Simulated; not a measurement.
Formation energies at 0 K from r²SCAN (plane waves, PAW), against the elements in the same set-up, with no fitted corrections:

| phase | ΔH_f (eV/atom) |
|---|---|
| VPt2, Immm (V on 2a, Pt on 4i) | -0.602 |
| VPt, L1₀ or tetragonal B2 | -0.616 |

Task: Is VPt3, Cu3Au type stable against these phases and the elements? Estimate its formation energy too.

Result: Its ΔH_f is -0.528 eV/atom. The lowest competing mixture is 0.75 VPt2 + 0.25 Pt (fractions of atoms) at -0.452 eV/atom, so it lies 76 meV/atom below it and is stable within this set. The full set behind this holds at least three quarters of the ordered compounds of these elements in the selection from the Crystallography Open Database that was checked; others could change the result.

Spin orders computed, not proven ground states: VPt3, Cu3Au type ferromagnetic. Standing as an ambient phase not checked: VPt3, Cu3Au type; VPt2, Immm (V on 2a, Pt on 4i); VPt, L1₀ or tetragonal B2. Began spin-polarised and lost the moments: VPt, L1₀ or tetragonal B2. All cells were relaxed under the symmetry of their starts (and spin orders); stability against distortions was not tested throughout. Rows with no word on spin ran without spin polarisation. Spin–orbit coupling is left out wherever it is not named.

Potentials: the later of the program's two PAW sets.

Formation energies count from the lowest solids of the elements computed at the same level, not from gases.
